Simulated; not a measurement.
The elements of this relaxed trial sheet are hidden behind letters. This is a two-dimensional sheet: the third axis spans vacuum and isn't periodic.

```
lattice vectors (Å)
   3.5111    0.0000    0.0000
  -1.7555    3.0407    0.0000
   0.0000    0.0000   43.2395
fractional positions
X 0.0000 0.0000 0.1975
X 0.3333 0.6667 0.3536
Z 0.6667 0.3333 0.3087
Q 0.6667 0.3333 0.1673
Q 0.0000 0.0000 0.2481
Q 0.0000 0.0000 0.3863
```

All numbers below come from DFT PBE+D3(BJ), scalar-relativistic, plane waves, PAW. Plane waves to 420 eV, a 12×12×1 mesh through Γ for the 6-atom cell and 0.10 eV Gaussian smearing; no spin polarisation.

* Layer group: p3m1 (No. 69)
* In-plane cell: a = 3.511 Å, b = 3.511 Å, γ = 120.0°
* Area per atom: 1.78 Å²
* Thickness between the outermost nuclei: 9.47 Å
* Energy over the elements: −0.48 eV/atom
* Gap on the 12×12×1 mesh of the 6-atom cell: 0 eV (a metal)

Energies are uncorrected and count from the elements' standard states at the same level.

Task: X is a d-block element of period 6, Z is a p-block element of period 5 and Q is a p-block element of period 3. Which elements are they?

Result: X = Ta, Z = Te, Q = S, so the formula is Ta2TeS3. Ta at height 1.31 Å has 4 S at 2.19–2.41 Å; Ta at height 8.06 Å has 3 S at 2.47 Å and 3 Te at 2.81 Å; Te at height 6.12 Å has 3 Ta at 2.81 Å. Other elements may fit the hints; this set was computed.

These runs have no spin–orbit coupling, which can matter for Ta and Te. Symmetry constrained the relaxation, so the result can be a saddle point.

Wall time of the runs with 6 atoms in the input, where recorded: PBE+D3(BJ) single point (3 runs), 29 s to 1.9 min each; PBE+D3(BJ) cell relaxation (2 runs), 4 to 7.2 min each. They ran on one thread of Intel Xeon at 2.5 GHz (Skylake/Cascade Lake). Launch command: `dft run input.yaml --threads 1 --pin off --max-ram 2560MiB --backend cpu --events-out ev --progress --plain --runs-dir out`. Each time covers all that its run computed. The hosts were shared with other jobs. The program was a development build.
